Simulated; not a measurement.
ZnO (rock salt, Fm-3m) at seven volumes, plane-wave PAW PBEsol, scaled uniformly. One row is withheld.

| V (Å³/atom) | P (GPa) | gap on the k-mesh (eV) |
|---|---|---|
| 8.825 | 21.89 | 1.37 |
| 9.116 | 13.35 | 1.20 |
| 9.407 | 6.13 | 1.04 |
| 9.698 | 0.01 | 0.90 |
| 9.989 | ? | ? |
| 10.280 | -9.57 | 0.63 |
| 10.571 | -13.28 | 0.51 |

Task: Fit the shown pressures and predict the withheld one.

Result: P = (3/2)B₀(x^(7/2) − x^(5/2))[1 + (3/4)(B′ − 4)(x − 1)] with x = (V₀/V)^(2/3). Least squares on the six rows gives V₀ = 9.699 Å³/atom, B₀ = 187 GPa, B′ = 4.52. At V = 9.989, x = 0.9806 and P = -5.15 GPa. The run itself gave -5.18 GPa.

Task: Do the same for the gap.

Result: A parabola in y = ln(V/V₀) gives E_g = 0.90 + (-4.7)y + (3)y² eV; at y = 0.0295 that is 0.76 eV. The run gave 0.76 eV.

This is a known high-pressure phase of the composition, computed here without temperature. The cell at 9.698 Å³/atom was relaxed to zero pressure with PBEsol under the symmetry of its start; phonons on a q-mesh at that volume show no instability.

Potentials: the earlier of the program's two PAW sets. The files were generated under PBE; for other functionals the program regenerates the frozen cores, and for LDA and PBEsol the local potential too.
